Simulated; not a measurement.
Relaxed-ion elastic tensor of SrMoO4 in space group I4_1/a (No. 88; Sr on 4a, Mo on 4b, O on 16f) in GPa (Voigt order), plane-wave PAW PBEsol; density 4.77 g/cm³, 14.36 Å³ per atom.

```json
[
 {"": "1", "1": "120", "2": "60.9", "3": "45.6", "4": "0.0", "5": "0.0", "6": "-13.0"},
 {"": "2", "1": "60.9", "2": "120", "3": "45.6", "4": "0.0", "5": "0.0", "6": "13.0"},
 {"": "3", "1": "45.6", "2": "45.6", "3": "104", "4": "0.0", "5": "0.0", "6": "0.0"},
 {"": "4", "1": "0.0", "2": "0.0", "3": "0.0", "4": "33.4", "5": "0.0", "6": "0.0"},
 {"": "5", "1": "0.0", "2": "0.0", "3": "0.0", "4": "0.0", "5": "33.4", "6": "0.0"},
 {"": "6", "1": "-13.0", "2": "13.0", "3": "0.0", "4": "0.0", "5": "0.0", "6": "43.4"}
]
```

Problem. Is the crystal mechanically stable?

Solution. Yes: the smallest eigenvalue of C is 31.2 GPa.

Problem. Work out the Voigt, Reuss and Hill averages.

Solution. K_V = 72.0, K_R = 70.9, K_H = 71.5; G_V = 34.8, G_R = 32.3, G_H = 33.5 GPa.

Problem. Give Young's modulus, Poisson's ratio, Pugh's ratio and the universal anisotropy index.

Solution. E = 9KG/(3K + G) = 87.0 GPa; ν = 0.30; K/G = 2.13 (ductile by the Pugh limit of 1.75); A_U = 5G_V/G_R + K_V/K_R − 6 = 0.41.

Problem. Estimate the sound speeds and the Debye temperature.

Solution. v_l = √((K + 4G/3)/ρ) = 4930 m/s, v_t = √(G/ρ) = 2650 m/s, mean 2960 m/s; Θ = (h/k)(3n/4πV)^(1/3) v_m = 363 K.

Problem. Solve the Christoffel equation for the three sound speeds along x, y, z.

Solution. Eigenvalues of C_ijkl n_j n_l equal ρv². In km/s, slowest first: x 2.65, 2.94, 5.06; y 2.65, 2.94, 5.06; z 2.65, 2.65, 4.66.

Problem. How much does each axis shrink under pressure?

Solution. Linear compressibilities β_i = Σ_j S_ij (j = 1 to 3): x 4.0, y 4.0, z 6.1 per TPa.

The first step of the workflow began from a Materials Project structure, measured or hypothetical; the Crystallography Open Database files this formula in space group No. 88, but the cells were not matched. Whether it is the stable phase at ambient conditions was not checked. Symmetry was held in the PBEsol relaxation; whether a distortion lowers the energy is not shown. The run is not spin-polarised. No Hubbard U is applied.

Potentials: the later of the program's two PAW sets.
